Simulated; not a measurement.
Put In3Sb in Amm2 (No. 38): In on 4e and 2a; Sb on 2b.

These are results of DFT PBE, scalar-relativistic, plane waves, PAW, not measurements. Cutoff 420 eV, Γ-centred mesh, Gaussian smearing, no spin polarisation.

The zero of energy is the elements' standard structures at the same level; no fitted shifts are applied.

Question: Predict the relaxed structure.

Answer:

Space group Amm2 (No. 38). a = 4.273 Å, b = 9.670 Å, c = 6.229 Å, α = 90.00°, β = 90.00°, γ = 90.00°
```
atom  site  symmetry       x       y       z
  In    4e       m..  0.5000  0.8165  0.4067
  In    2a       mm2  0.0000  0.0000  0.1620
  Sb    2b       mm2  0.5000  0.0000  0.8290
```

Around In on a site of symmetry m lie 2 Sb at 3.10–3.17 Å, 2 In at 3.17 Å and 3 In at 3.37–3.55 Å; In on a site of symmetry mm2 has 2 Sb at 2.98 Å and 4 In at 3.17 Å; around Sb lie 6 In at 2.98–3.17 Å. Another local minimum with the same sites may exist.

Question: Where does its energy lie, and is it a metal?

Answer: The energy over the elements is +0.11 eV/atom. The gap on the 10×10×10 mesh of the 4-atom cell is 0 eV (a metal). The separate elements lie lower, so it is unstable against them.

The last run used Gaussian smearing of 0.10 eV. Spin–orbit coupling, which can matter for Sb, is left out. Symmetry constrained the relaxation, so the result can be a saddle point. Another cell of In3Sb relaxed alike, in I4/mmm, lies 84 meV/atom lower, so this cell isn't the stable form at this level.

Wall-clock times with 4 atoms in the input, where recorded: PBE single point, 10 s; PBE cell relaxation (3 runs), 3.6 to 17 min each. They ran on one thread of Intel Xeon Platinum 8259CL (Skylake/Cascade Lake). Launch command: `dft run input.yaml --threads 1 --pin off --max-ram 2560MiB --backend cpu --events-out ev --progress --plain --runs-dir out`. Each time covers all that its run computed. The hosts were shared, so the times are rough. The program was a development build.
